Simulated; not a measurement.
# Property card for GaMo3N

GaMo3N:
Space group Pm-3m (No. 221); a = b = c = 4.1029 Å, α = β = γ = 90.00°

```json
[
 {"atom": "Ga", "site": "1a", "symmetry": "m-3m", "x": "0.0000", "y": "0.0000", "z": "0.0000"},
 {"atom": "Mo", "site": "3c", "symmetry": "4/mm.m", "x": "0.0000", "y": "0.5000", "z": "0.5000"},
 {"atom": "N", "site": "1b", "symmetry": "m-3m", "x": "0.5000", "y": "0.5000", "z": "0.5000"}
]
```

Space group Pm-3m (No. 221), anti-perovskite; conventional cell a = 4.1029 Å, b = 4.1029 Å, c = 4.1029 Å, α = 90.00°, β = 90.00°, γ = 90.00°.

Method: PBE in a plane-wave PAW code. Geometry: relaxed at this level of theory. Other levels are named where they apply.

**Cell and energy**

- Volume per atom = 13.81 Å³
- Density = 8.93 g/cm³
- Formation energy from the elements (no fitted shifts) = -0.16 eV/atom

**Electronic structure**

- Electronic character = metallic (no gap)
- Density of states at the Fermi level = 0.63 states/eV per atom (mean over ±0.08 eV)
- Gap with spin–orbit coupling = none (metallic)

**Magnetism**

Magnetic order: non-magnetic (starting moments vanished)

**Mechanics**

- Bulk modulus (Birch–Murnaghan fit): 243 GPa
- Pressure derivative B′: 4.5

The start of the workflow was typed in or built on a structure type; neither database checked (COD, Materials Project) lists it. Whether it is the stable phase at ambient conditions was not checked. Symmetry was held in the PBE relaxation; whether a distortion lowers the energy is not shown. The workflow began spin-polarised and lost its moments. The volume moved by 15 % from the start of the relaxation. The references are the lowest solids computed at this level, not always the standard phases (solids in place of the gases). Scalar-relativistic: spin–orbit coupling is off unless named, which matters more the heavier the elements.

Potentials: the earlier of the program's two PAW sets.
